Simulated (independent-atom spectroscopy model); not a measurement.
Simulated: angle-resolved photoelectron peak ratio of a uniform film on a substrate, with effective attenuation lengths from TPP-2M inelastic mean free paths (nominal band gaps) corrected for elastic scattering by the single-scattering albedo, Dirac-Hartree-Slater cross sections, magic-angle geometry in the dipole approximation. Angles are from the surface normal. Film MgO (3.51 g/cm³) on Si (2.33 g/cm³), photon energy 1253.6 eV, peaks O 1s (film) and Si 2s (substrate).

Attenuation lengths: 1.61 nm for the film peak in the film, 2.31 nm for the substrate peak in the film and 2.33 nm in the substrate.

Problem. The model is R = R∞·[1 − exp(−d/(L_f cos θ))]/exp(−d/(L_s cos θ)), with L_f and L_s the lengths of the film and substrate peaks in the film, and R∞ = 2.394 the ratio of the two bulk signals. How thick is the film?

| emission angle (°) | film/substrate ratio |
| --- | --- |
| 0 | 1.00 |
| 10 | 1.02 |
| 20 | 1.07 |
| 30 | 1.17 |
| 40 | 1.34 |
| 45 | 1.47 |
| 50 | 1.64 |
| 55 | 1.87 |

Solution. d = 0.62 nm. At normal emission 1 − exp(−d/L_f) = 0.320 and exp(−d/L_s) = 0.765, which gives R ≈ 1.00.
